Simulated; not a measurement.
An input:

Input:
```yaml
crystal:
  lattice:
    - [2.6389857137, 1.5236191122, 4.6704300531]
    - [-2.6389857137, 1.5236191122, 4.6704300531]
    - [0.0, -3.0472382244, 4.6704300531]
  atoms:
    - { symbol: Zn, position: [0.7050283713, 0.7050283713, 0.7050283713] }
    - { symbol: Zn, position: [0.2050283713, 0.2050283713, 0.2050283713] }
    - { symbol: Sn, position: [0.9874147391, 0.9874147391, 0.9874147391] }
    - { symbol: Sn, position: [0.4874147391, 0.4874147391, 0.4874147391] }
    - { symbol: O, position: [0.5947795193, 0.8838955282, 0.2785918421] }
    - { symbol: O, position: [0.8838955282, 0.2785918421, 0.5947795193] }
    - { symbol: O, position: [0.2785918421, 0.5947795193, 0.8838955282] }
    - { symbol: O, position: [0.7785918421, 0.3838955282, 0.0947795193] }
    - { symbol: O, position: [0.3838955282, 0.0947795193, 0.7785918421] }
    - { symbol: O, position: [0.0947795193, 0.7785918421, 0.3838955282] }
kpoints:
  mp_grid: { grid: [7, 7, 7] }
basis: { xc_grid: 2 }
hamiltonian:
  xc: pbesol
  pseudopotentials: { kind: paw }
scf:
  occupations: { method: gaussian, width: 0.01 }
relax:
  f_tol: 0.002
  max_steps: 60
  cell: { stress_tol: 0.03 }
output: { eigenvalues: true }
```

**Question.** How many symmetry operations and irreducible k-points will the run report?

**Answer.** 6 operations, 44 of 343 k-points.

**Question.** With a cutoff of 420 eV, how many plane waves at Γ?

**Answer.** 2211.

It took very roughly 110 core-seconds on shared server cores.

Space group R3c. Symmetry was held in the PBEsol relaxation. Spin–orbit coupling is left out wherever it is not named.

Potentials: the later of the program's two PAW sets.

The program is a plane-wave DFT code.
